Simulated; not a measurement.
Co4W and its competing phases

Theory: DFT PBE, scalar-relativistic, plane waves, PAW. Settings: cutoff 420 eV, Γ-centred meshes spaced at most about 0.3 Å⁻¹, and about 0.25 Å⁻¹ or finer for metals (2π included), Gaussian smearing. Spin is collinear.

Energies over the elements count from the elements' standard structures at the same level, with no fitted energy shifts.

These are static total energies at zero pressure. Spin–orbit coupling, which can matter for W, is left out. Another magnetic order may lie lower.

The competitors are the elements and 2 reference phases of this chemical system (from databases or known types: Co3W, CoW), relaxed at the same level; some compounds that the Crystallography Open Database lists (Co7W6) aren't among them, so the margin is a lower bound.

The candidate was reached from: Co and W ordered on hcp sites.

```cif
data_structure
_symmetry_space_group_name_H-M 'P6_3/mmc'
_symmetry_Int_Tables_number 194
_cell_length_a 2.6227
_cell_length_b 2.6227
_cell_length_c 20.3227
_cell_angle_alpha 90.000
_cell_angle_beta 90.000
_cell_angle_gamma 120.000
_cell_volume 121.06
loop_
_atom_site_label
_atom_site_type_symbol
_atom_site_symmetry_multiplicity
_atom_site_Wyckoff_symbol
_atom_site_fract_x
_atom_site_fract_y
_atom_site_fract_z
_atom_site_occupancy
Co1 Co 4 f 0.33333 0.66667 0.95263 1
Co2 Co 4 f 0.33333 0.66667 0.14420 1
W1 W 2 d 0.33333 0.66667 0.75000 1
```

Task: Is it stable, and against what?

Result: Not stable. Its formation energy is 0.183 eV/atom. The lowest competing mixture at this composition is this:

| phase | space group | source | share of atoms | ΔE_f (eV/atom) |
| --- | --- | --- | --- | --- |
| Co | - | element | 0.2000 | -0.0005 |
| Co3W | P6_3/mmc (No. 194) | COD | 0.8000 | -0.090 |

The lowest database cell of Co (-0.0005) lies slightly below the reference, hence the non-zero entry.

The mixture lies at -0.072 eV/atom, and the candidate lies at least 0.26 eV/atom above it. The candidate matches no cell in the subsets of the Crystallography Open Database and the Materials Project at hand. A phase this far over the hull is unlikely to be made. 
